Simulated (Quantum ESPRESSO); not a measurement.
Space group P6₃/mmc (No. 194); a = b = 3.499 Å, c = 13.730 Å, α = β = 90.00°, γ = 120.00°

```csv
atom,site,symmetry,x,y,z
Te,4f,3m.,0.6667,0.3333,0.1170
W,2c,-6m2,0.3333,0.6667,0.2500
```

Cell and atoms were relaxed with PBE+D3(BJ) from Materials Project entry mp-1019322, within its symmetry.

Problem. What does PBE (stringent potentials; pw.x of Quantum ESPRESSO, ONCV potentials, without SOC) give for the electronic structure near the Fermi level?

Solution. The PBE gap is indirect, 0.68 eV, from K to 43 % of the way from K to Γ; the smallest direct gap is 1.07 eV. Without spin-orbit coupling, band edges of such heavy elements can be off by tenths of an eV.

The structure is a Materials Project entry; no match was found in the copy of COD used, and its stability was not checked.
